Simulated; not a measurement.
## CaIn₂As₂ single point

Input file of the program:

```yaml
crystal:
  lattice:
    - [2.33396, 4.042538, 0.0]
    - [-2.33396, 4.042538, 0.0]
    - [0.0, 0.0, 7.668727]
  atoms:
    - { symbol: Ca, position: [0.0, 0.0, 0.0] }
    - { symbol: In, position: [0.3333, 0.3334, 0.6342] }
    - { symbol: In, position: [0.6667, 0.6666, 0.3658] }
    - { symbol: As, position: [0.3333, 0.3334, 0.2507] }
    - { symbol: As, position: [0.6667, 0.6666, 0.7493] }
  symmetry: { tolerance: 0.0003 }
kpoints:
  mp_grid: { grid: [8, 8, 5], shift: [0, 0, 0] }
  band_path:
    path:
      - [0.0, 0.0, 0.0]
      - [0.50000004, 4.0e-08, 0.0]
      - [0.66666671, 0.33333338, 0.0]
      - [0.0, 0.0, 0.0]
      - [0.0, 0.0, 0.5]
      - [0.50000004, 4.0e-08, 0.5]
      - [0.66666671, 0.33333338, 0.5]
      - [0.0, 0.0, 0.5]
      - [0.50000004, 4.0e-08, 0.5]
      - [0.50000004, 4.0e-08, 0.0]
      - [0.66666671, 0.33333338, 0.5]
    npoints: 6
magnetization:
  spin_polarized: false
scf:
  occupations: { method: fermi_dirac }
  lower_state_search: "off"
  max_iter: 200
hamiltonian:
  pseudopotentials: { kind: paw }
  xc: pbe
basis:
  ecutwfc: 420
  fft_grid_basis: typed
output:
  forces: true
  stress: true
  eigenvalues: true
  bader: true
  populations: true
  elf: true
  write_potential: true
  volumetric_format: npy
  dos:
    e_range: [-12, 8]
    de: 0.05
    projected: { site_lists: { As: [As], Ca: [Ca], In: [In] } }
checkpoint:
  read: saved_state
```

The run starts from an earlier solution of this cell. 

Output (shortened):

```
Warning: the atoms were moved onto the symmetric positions of the space group found under crystal.symmetry.tolerance 3.0e-4 (fractional; no operation is sought that the atoms, as they stand in a round, miss by more than twice it, and no atom is moved by as much as it), and the run uses the moved positions.
Pseudopotentials: kind: paw
Pseudopotential: Ca, paw, valence charge 10, recommended cutoff 420 eV (normal), Ca.paw
Pseudopotential: In, paw, valence charge 13, recommended cutoff 420 eV (normal), In.paw
Pseudopotential: As, paw, valence charge 15, recommended cutoff 420 eV (normal), As.paw
Functional definition: PBE
  exchange = pbe_x(kappa = kappa, mu = beta*pi^2/3)
  correlation = pbe_c(beta = beta)
Crystal: 5 atoms, lattice volume = 144.711 Å³
Basis set: ecut = 420 eV, 2815 PW (Γ), exchange–correlation on 64×64×108 points (8 copies of the dense FFT grid, shifted against one another)
Bands: 40, of which v1, the nominal top of the filled ones, is band 33 counted from 1 (32 counted from 0)
Symmetry: 12 space group operations
Space group: P-3m1 (ITA 164), of the structure as read, at distance tolerance 1.6e-3 Å
k-points: 40 of 320
Initial density: read from a saved state, or passed on in memory by an earlier SCF of this step, an earlier step, the calling program or the single point that the run made first
Functional: x = pbe(κ = 0.804, μ = 0.2195), c = pbe(β = 0.0667)
Free energy (F): -22726.4960 eV
Harris-Foulkes:  -22726.4960 eV  (|F-HF|=4.58e-8)
Internal energy: -22726.3860 eV  (E = F + TS)
E sigma→0 (E₀):  -22726.4410 eV
Entropy (-TS):   -0.1100 eV (-21.992 meV/atom)
Fermi energy:    8.3315 eV
--- Forces (eV/Å), atoms counted from 1 ---
  atom   1  Ca     0.0000     0.0000     0.0000
  atom   2  In     0.0000     0.0000     0.2592
  atom   3  In     0.0000     0.0000    -0.2592
  atom   4  As     0.0000     0.0000    -0.2367
  atom   5  As     0.0000     0.0000     0.2367
--- Stress (GPa, compression-positive) ---
        0.9218       0.0000       0.0000
        0.0000       0.9218       0.0000
        0.0000       0.0000      -3.1753
  P = ⅓ Tr σ = -0.4439 GPa (-4.439 kbar)
--- Löwdin populations: 5 sites ---
  site symbol       q [e]
     0     Ca      8.4382
     1     In     12.9969
     2     In     12.9969
     3     As     15.5955
     4     As     15.5955
  spilling = 0.0057 (of n_electrons = 66.0000)
```

Total energies depend on the potentials used, so only differences within one code and one set of settings carry meaning.

Origin: a known structure type with other elements, at an estimated volume, so it need not be a known compound. Caveats: many states at the Fermi level without spin polarisation, so a magnetic state may lie lower.

The run behind this (5 atoms in its input) needed 36 s (wall time) on one thread (processor not recorded). The program was a development build.
